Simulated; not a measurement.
A starting guess for ScOF:

```xyz
12
Lattice="5.0380 0.0000 0.0000 0.0000 5.0661 0.0000 0.0000 0.0000 5.2541" Properties=species:S:1:pos:R:3 pbc="T T T"
Sc     1.3476     1.2232     0.1734
Sc     3.6904     3.7562     5.0807
Sc     1.3476     3.7562     2.4536
Sc     3.6904     1.2232     2.8005
F      0.3595     1.9214     1.9328
F      4.6785     4.4545     3.3213
O      0.3595     4.4545     0.6942
O      4.6785     1.9214     4.5599
F      2.3181     2.4940     3.8563
F      2.7199     5.0270     1.3979
O      2.3181     5.0270     4.0249
O      2.7199     2.4940     1.2292
```

Question: What pressure and largest force component does r²SCAN (plane waves, PAW) find here?

Answer: -2.4 GPa and 1.33 eV/Å.

Question: Cell and atoms are relaxed under the start's symmetry. What changes?

Answer: The volume shrinks by 0.7 % and the energy changes by -62 meV/atom; space group P2_1. Structure at the end of this first relaxation, on a coarse k-mesh:
```xyz
12
Lattice="5.0351 0.0000 -0.1502 0.0000 5.0747 0.0000 -0.1566 0.0000 5.2158" Properties=species:S:1:pos:R:3 pbc="T T T"
Sc     1.2962     1.1332     0.0497
Sc     3.5823     3.6706     5.0159
Sc     1.3427     3.7905     2.2965
Sc     3.5358     1.2532     2.7691
F      0.2666     1.9142     1.9323
F      4.6119     4.4516     3.1334
O      0.3430     4.5149     0.7275
O      4.5355     1.9776     4.3382
F      2.1000     2.5068     3.8067
F      2.7785     5.0442     1.2589
O      2.2416     5.0487     3.8362
O      2.6368     2.5113     1.2294
```

The start of the workflow was typed in or built on a structure type; neither database checked (COD, Materials Project) lists it. Its standing as an ambient phase is unchecked. Symmetry was held in the r²SCAN relaxation; its stability against distortions is not shown here. The run is not spin-polarised.

Potentials: the later of the program's two PAW sets.
